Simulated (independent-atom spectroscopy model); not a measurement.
X-ray fluorescence of Sr₃CoRuO₇

Material: Sr₃CoRuO₇, density 5.504 g/cm³ (from a DFT-relaxed cell). Calculated with the Sherman equation for a thick sample under monochromatic light: primary fluorescence only, ideal detector. Only a fixed set of main lines is modelled (Kα, Kβ; from Sc Lℓ, Lη, Lα, Lβ1-4,6,15, Lγ1-3; from Gd Mα and Mβ, which are rough), and Siegbahn partners within 80 eV are merged at their weighted mean. Lines under 1 keV or 0.3 % are left out.

Conditions: 12 keV photons, incidence 45°, take-off 45° from the surface.

```
energy (keV)  assignment  relative intensity  depth (μm)
       1.806    Sr Lα1,2                0.97         1.1
       1.872      Sr Lβ1                0.51         1.2
       2.558    Ru Lα1,2                0.80        0.89
       2.683      Ru Lβ1                0.33         1.0
       6.925    Co Kα1,2               100.0         6.9
       7.649    Co Kβ1,3                16.5         8.4
```

The depth is the 1/e sampling depth of each line in this geometry.

No peak is listed for O: its lines are not excited, lie outside the range or fall under the cut.
